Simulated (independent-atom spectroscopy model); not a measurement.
Simulated ion backscattering from a thin film (Rutherford cross sections with L'Ecuyer screening, mean atomic weights, no energy loss or resonances); ideal resolution, and atoms about as light as the ion give no peak. Conditions: 2 MeV ⁷Li ions, scattering angle 165°.

Question: Which composition gives this spectrum?

```tsv
energy (keV)	relative intensity
808	7.0
1733	100.0
```

In this model the signal per atom, relative to the largest, is 0.0351 for the peak at 808, 1.00 for the peak at 1733.

A. P₃Ir₂
B. P₃Ir
C. P₂Ir
D. PIr₂

Answer: C. Assignments: 808 P, 1733 Ir. Intensity over signal per atom gives P 7.0/0.0351 ≈ 200, Ir 100.0/1.00 ≈ 100, in the ratio 2 : 1.
